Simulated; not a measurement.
A starting guess for Mo3Ir:

```
CELL_PARAMETERS angstrom
      3.89813     0.00000     0.00000
      0.00000     3.89813     0.00000
      0.00000     0.00000     3.89813
ATOMIC_POSITIONS crystal
  Mo 0.00000 0.50000 0.50000
  Mo 0.50000 0.50000 0.00000
  Mo 0.50000 0.00000 0.50000
  Ir 0.00000 0.00000 0.00000
```

**Question.** What pressure does r²SCAN (plane waves, PAW) find here?

**Answer.** 9.3 GPa.

**Question.** Cell and atoms are relaxed under the start's symmetry. What changes?

**Answer.** The volume grows by 3.0 % and the energy changes by -13 meV/atom; space group Pm-3m. Structure at the end of this first relaxation, on a coarse k-mesh:
```
CELL_PARAMETERS angstrom
      3.93690     0.00000     0.00000
      0.00000     3.93690     0.00000
      0.00000     0.00000     3.93690
ATOMIC_POSITIONS crystal
  Mo 0.00000 0.50000 0.50000
  Mo 0.50000 0.50000 0.00000
  Mo 0.50000 0.00000 0.50000
  Ir 0.00000 0.00000 0.00000
```

A made-up cell: these elements were put on the sites of a structure type; neither database checked (COD, Materials Project) lists it. Whether it is the stable phase at ambient conditions was not checked. The r²SCAN relaxation kept the symmetry of its start; its stability against distortions is not shown here. No spin polarisation was allowed. Scalar-relativistic: spin–orbit coupling is off unless named, which matters more the heavier the elements.

Potentials: the earlier of the program's two PAW sets. The files were generated under PBE; for other functionals the program regenerates the frozen cores, and for LDA and PBEsol the local potential too.
